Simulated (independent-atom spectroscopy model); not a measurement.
Calculated: angle-resolved photoelectron peak ratio of a uniform film on a substrate, with effective attenuation lengths from TPP-2M inelastic mean free paths (nominal band gaps) corrected for elastic scattering by the single-scattering albedo, Dirac-Hartree-Slater cross sections, magic-angle geometry in the dipole approximation. Angles are from the surface normal. Film In (6.58 g/cm³) on Si (2.33 g/cm³), photon energy 1486.7 eV, peaks In 3d5/2 (film) and Si 2s (substrate).

Attenuation lengths: 2.06 nm for the film peak in the film, 2.54 nm for the substrate peak in the film and 2.75 nm in the substrate.

Q: The model is R = R∞·[1 − exp(−d/(L_f cos θ))]/exp(−d/(L_s cos θ)), with L_f and L_s the lengths of the film and substrate peaks in the film, and R∞ = 7.074 the ratio of the two bulk signals. How thick is the film?

```
emission angle (°)  film/substrate ratio
                 0                  57.3
                10                  59.5
                20                  66.6
                30                  82.1
                40                   116
                45                   147
                50                   202
```

A: d = 5.5 nm. At normal emission 1 − exp(−d/L_f) = 0.931 and exp(−d/L_s) = 0.115, which gives R ≈ 57.3.
